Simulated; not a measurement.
MnCuAs:
```yaml
crystal:
  lattice:
    - [3.57587, 0.00000, 0.00000]
    - [0.00000, 3.57587, 0.00000]
    - [0.00000, 0.00000, 6.32175]
  atoms:
    - { symbol: Mn, position: [0.00000, 0.00000, 0.14890] }
    - { symbol: Mn, position: [0.50000, 0.50000, 0.85110] }
    - { symbol: Cu, position: [0.00000, 0.50000, 0.50000] }
    - { symbol: Cu, position: [0.50000, 0.00000, 0.50000] }
    - { symbol: As, position: [0.00000, 0.00000, 0.77572] }
    - { symbol: As, position: [0.50000, 0.50000, 0.22428] }
```

Relaxed with PBEsol. The run started spin-polarised and ended antiferromagnetic, with the cell's two Mn moments antiparallel. Special points in fractions of this cell's reciprocal vectors: Γ (0.000, 0.000, 0.000); X (0.000, 0.500, 0.000); M (0.500, 0.500, 0.000); Z (0.000, 0.000, 0.500); R (0.000, 0.500, 0.500); A (0.500, 0.500, 0.500).

### Question
List the band energies nearest the Fermi level at these points for the unnamed program at the PBEsol level (PAW).

### Answer
In eV from the Fermi level; about four levels below and three above (degenerate sets whole), none deeper than 8.9 eV; points with the same levels are listed once.

```tsv
k	below	above
Γ ↑	-1.23 -0.84 -0.40 -0.40	0.20 1.38 1.78 1.78
X ↑	-1.87 -1.67 -1.03 -0.41	0.51 1.05 1.22
M ↑	-1.93 -1.93 -1.91 -1.03	0.46 0.46 0.82 0.82
Z ↑	-1.36 -0.71 -0.39 -0.39	0.21 1.58 1.58
R ↑	-2.11 -1.99 -1.26 -1.10	0.46 0.78 0.95
A ↑	-1.99 -1.99 -1.98 -1.57 -1.16	0.92 0.92 1.00
```

Space group P4/nmm. The first step of the workflow began from a Materials Project structure, measured or hypothetical; the Crystallography Open Database copy checked does not list it. Whether it is the stable phase at ambient conditions was not checked. Symmetry was held in the PBEsol relaxation, as lowered by the spin order; whether a distortion lowers the energy is not shown. The final state is antiferromagnetic, chosen from 5 collinear starts compared on coarse meshes (ties went to the first, and starts can fall back to one state), not a proven ground state. Point labels and valley counts follow the cell and symmetry of the run, lower than the named group. Spin–orbit coupling is left out wherever it is not named.

Potentials: the later of the program's two PAW sets.
